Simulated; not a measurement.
The relaxed structure here is a generated cell of TiC: the first start was made by placing the elements on the sites of a structure type, and the end was not matched to a known phase here, so it may be hypothetical. Known forms of TiC include space group No. 225.

A relaxed structure of TiC. The numbers are results of r2SCAN (plane waves to 500 eV, PAW, scalar-relativistic), not measurements.

```
CELL_PARAMETERS angstrom
      5.39605     0.00000     0.00000
      0.00000     2.88738     0.00000
      0.00000     0.00000     2.77542
ATOMIC_POSITIONS crystal
  C  0.00000 0.50000 0.50000
  C  0.50000 0.50000 0.50000
  Ti 0.75000 0.00000 0.76113
  Ti 0.25000 0.00000 0.23887
```

Q: Find the space group and the Wyckoff positions (tolerance 0.01 Å).

A: Space group Pmma (No. 51); a = 5.3960 Å, b = 2.8874 Å, c = 2.7754 Å, α = β = γ = 90.00°

```json
[
 {"atom": "C", "site": "2d", "symmetry": ".2/m.", "x": "0.5000", "y": "0.5000", "z": "0.5000"},
 {"atom": "Ti", "site": "2e", "symmetry": "mm2", "x": "0.2500", "y": "0.0000", "z": "0.2389"}
]
```

Q: Give the shortest distances between elements (the closest pairs, up to four, under 3.6 Å).

A: C–Ti 2.10 Å; C–C 2.70 Å; Ti–Ti 2.78 Å.

| Item | Result |
|---|---|
| Volume per atom | 10.81 Å³ |
| Band gap | no gap (metallic) |
| Density of states at the Fermi level | about 0.22 states/eV/atom (0.05 eV Fermi–Dirac broadening, 9×16×17 k-mesh) |

No spin polarisation in the result.

The run could not lose the symmetry of its start: the end is stationary, and may be a saddle point rather than a minimum.

It was reached from a disturbed copy of a P4/mmm (No. 123) cell, against which it lies -0.39 eV/atom.
